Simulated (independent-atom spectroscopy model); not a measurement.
**X-ray reflectivity of GaAs / SiO₂**

Model calculation of the specular X-ray reflectivity by Parratt recursion with Névot-Croce roughness and Henke factors; no beam divergence or background; θ is the grazing angle of incidence, not 2θ. Photon energy 8047.8 eV; layers from the top.

| layer | density (g/cm³) | thickness (nm) | roughness of its top (nm) |
| --- | --- | --- | --- |
| GaAs | 4.79 | 29.1 | 0.1 |
| SiO₂ | 2.2 | substrate | 0.46 |

(θ (°), log₁₀ R): (0.080, -0.01), (0.110, -0.01), (0.140, -0.01), (0.170, -0.02), (0.200, -0.02), (0.230, -0.03), (0.260, -0.05), (0.290, -0.14), (0.320, -0.85), (0.350, -0.97), (0.380, -1.03), (0.410, -1.77), (0.440, -1.81), (0.470, -1.54), (0.500, -1.75), (0.530, -2.41), (0.560, -2.38), (0.590, -2.06), (0.620, -2.13), (0.650, -2.58), (0.680, -3.00), (0.710, -2.58), (0.740, -2.45), (0.770, -2.66), (0.800, -3.18), (0.830, -3.20), (0.860, -2.85), (0.890, -2.81), (0.920, -3.08), (0.950, -3.58), (0.980, -3.39), (1.010, -3.11), (1.040, -3.13), (1.070, -3.43), (1.100, -3.85), (1.130, -3.59), (1.160, -3.35), (1.190, -3.40), (1.220, -3.72), (1.250, -4.05)

The reflectivity stays below one half from 0.32° on. Away from its ends the grid shows 6 minima deeper than 0.02 in log₁₀ R, and log₁₀ R is -4.1 at 1.25°.
